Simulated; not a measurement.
The relaxed structure here is a generated cell of Ga: the first start was made by placing the elements on the sites of a structure type, and the end was not matched to a known phase here, so it may be hypothetical. Known forms of Ga include space group No. 64.

A relaxed structure of Ga. All values below come from PBE (plane waves to 420 eV, PAW, scalar-relativistic).

```cif
data_Ga4
_chemical_formula_sum 'Ga4'
_space_group_name_H-M_alt 'P 1'
_space_group_IT_number 1
_cell_length_a 4.44429
_cell_length_b 4.44429
_cell_length_c 5.30619
_cell_angle_alpha 90.000
_cell_angle_beta 90.000
_cell_angle_gamma 120.000
loop_
_space_group_symop_operation_xyz
  'x, y, z'
loop_
_atom_site_label
_atom_site_type_symbol
_atom_site_fract_x
_atom_site_fract_y
_atom_site_fract_z
_atom_site_occupancy
Ga1 Ga 0.00000 0.00000 0.25000 1
Ga2 Ga 0.00000 0.00000 0.75000 1
Ga3 Ga 0.33333 0.66667 0.25000 1
Ga4 Ga 0.66667 0.33333 0.75000 1
```

Find the space group and the Wyckoff positions (tolerance 0.01 Å).

Space group P6₃/mmc (No. 194); a = b = 4.444 Å, c = 5.306 Å, α = β = 90.00°, γ = 120.00°

```
atom  site  symmetry       x       y       z
----  ----  --------  ------  ------  ------
Ga      2b      -6m2  0.0000  0.0000  0.2500
Ga      2c      -6m2  0.3333  0.6667  0.2500
```

Give the shortest distances between elements (the closest pairs, up to four, under 3.6 Å).

Ga–Ga 2.57 Å.

The volume per atom comes out as 22.69 Å³, the density is 5.10 g/cm³ and the band gap comes out as zero (metallic). The density of states at the Fermi level is about 0.51 states/eV/atom (0.05 eV Fermi–Dirac broadening, 12×12×9 k-mesh).

No spin polarisation in the result.

The run could not lose the symmetry of its start: the end is stationary, and may be a saddle point rather than a minimum.

All atoms sit on sites fixed by symmetry, so only the cell could relax.
